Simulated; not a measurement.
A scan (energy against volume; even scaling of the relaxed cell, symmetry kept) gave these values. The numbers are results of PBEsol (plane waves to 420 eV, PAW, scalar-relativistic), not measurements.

The bulk modulus B₀ (third-order Birch-Murnaghan fit) is 53.8 GPa and the pressure derivative B₀′ (fit) comes out as 3.2. The equilibrium volume of the fit comes out as 23.59 Å³/atom.

Problem. Of these crystals, all scanned alike, which one is it?
A) Sc (fcc, Cu type)
B) hypothetical TlBr (zinc blende)
C) TaC (rock salt)
D) Si₃N₄ (space group I-43d)

Solution. A, Sc (fcc, Cu type). The others have, for the bulk modulus: TaC 344 GPa, Si3N4 259 GPa, TlBr 13.3 GPa

All were relaxed with their symmetry unable to fall. Sc is run without spin polarisation. Spin-orbit coupling is left out. TaC is run without spin polarisation. The fcc cell isn't the ambient form of Sc; the measured ambient cells at hand have space group No. 194. The I-43d cell isn't an ambient form of Si3N4; the measured ambient cells at hand have space group No. 159 or 176. TlBr was placed on the zincblende prototype; in this space group it isn't among the measured cells at hand, so it is a hypothetical phase, unless it forms under other conditions; the measured ambient cells at hand have space group No. 221.

(Under strain, the slope of the energy per volume gives the stress and its curvature an elastic modulus.)
